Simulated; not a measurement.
## CoSiNi: a bulk modulus from differences

The structure comes from a generated guess, relaxed at this level; another structure or a mixture of phases may lie lower.

Method: DFT PBE, scalar-relativistic, plane waves, PAW. The final run on the 3-atom cell used 420 eV, a Γ-centred 24×24×24 mesh, 0.10 eV smearing and no spin polarisation.

```cif
data_structure
_symmetry_space_group_name_H-M 'I4mm'
_symmetry_Int_Tables_number 107
_cell_length_a 2.7153
_cell_length_b 2.7153
_cell_length_c 8.8127
_cell_angle_alpha 90.000
_cell_angle_beta 90.000
_cell_angle_gamma 90.000
_cell_volume 64.98
loop_
_atom_site_label
_atom_site_type_symbol
_atom_site_symmetry_multiplicity
_atom_site_Wyckoff_symbol
_atom_site_fract_x
_atom_site_fract_y
_atom_site_fract_z
_atom_site_occupancy
Co1 Co 2 a 0.50000 0.50000 0.01973 1
Si1 Si 2 a 0.00000 0.00000 0.16686 1
Ni1 Ni 2 a 0.50000 0.50000 0.32246 1
```

The cell was set to several volumes, with shape and atoms relaxed at each where symmetry leaves them free. Pressure is positive in compression, and energies count from the lowest row. No row has a gap on its mesh.

| row | V (Å³/atom) | P (GPa) | ΔE (meV/atom) |
| --- | --- | --- | --- |
| 1 | 9.530 | 35.59 | 127.3 |
| 2 | 9.855 | 24.22 | 67.1 |
| 3 | 10.180 | ? | ? |
| 4 | 10.505 | 6.70 | 6.6 |
| 5 | 10.829 | 0.00 | 0.0 |
| 6 | 11.154 | -5.57 | 5.9 |
| 7 | 11.479 | -10.19 | 22.0 |
| 8 | 11.912 | -15.10 | 56.5 |

Question: Find B = −V·ΔP/ΔV from rows 4 and 6 and from rows 1 and 2, and from the two its slope B′ and its value B0 at zero pressure.

Answer: Rows 4 and 6 give −(10.505 + 11.154)/2 × (-5.57 − (6.70))/(11.154 − 10.505) = 204.7 GPa at a mean pressure of 0.56 GPa. Rows 1 and 2 give −(9.530 + 9.855)/2 × (24.22 − (35.59))/(9.855 − 9.530) = 339.1 GPa at a mean pressure of 29.91 GPa. So B′ = (339.1 − 204.7)/(29.91 − (0.56)) = 4.58 and B0 = 204.7 − 4.58 × (0.56) = 202.1 GPa. A third-order Birch–Murnaghan fit to all the energies gives B0 = 202.4 GPa and B′ = 5.0.

Question: Estimate the pressure and energy of row 3.

Answer: From row 5, V0 = 10.829 × (1 + (0.00)/202.1) = 10.829 Å³/atom. Murnaghan's form P = (B0/B′)·[(V0/V)^B′ − 1] gives (202.1/4.58) × [(10.829/10.180)^4.58 − 1] = 14.44 GPa; the computed pressure is 14.68 GPa, so the estimate is off by -0.24 GPa. The work of compression from row 4, with the mean of the two pressures, gives ΔE = 6.6 + (14.44 + 6.70)/2 × (10.505 − 10.180)/160.2 × 1000 = 28.0 meV/atom (1 eV/Å³ = 160.2 GPa); the computed value is 27.9 meV/atom.

Trial moments died out on the coarse mesh, so the last step has no spin; another magnetic start might hold. All volumes keep the k mesh of the relaxed cell. A later test with randomly moved atoms came back to the same energy, though modes that don't fit the test's cell weren't probed.

Wall-clock times with 3 atoms in the input, where recorded: PBE single point, 6.6 s; PBE cell relaxation, 1.7 min; PBE fixed-volume relaxation (7 runs), 94 s to 2.7 min each. They ran on 4 threads of Arm Neoverse V1. Launch command: `dft run input.yaml --threads 4 --pin off --max-ram 8192MiB --backend cpu --events-out ev --progress --plain --runs-dir out`. Each time covers all that its run computed. The hosts were shared, so the times are rough. The program was a development build.
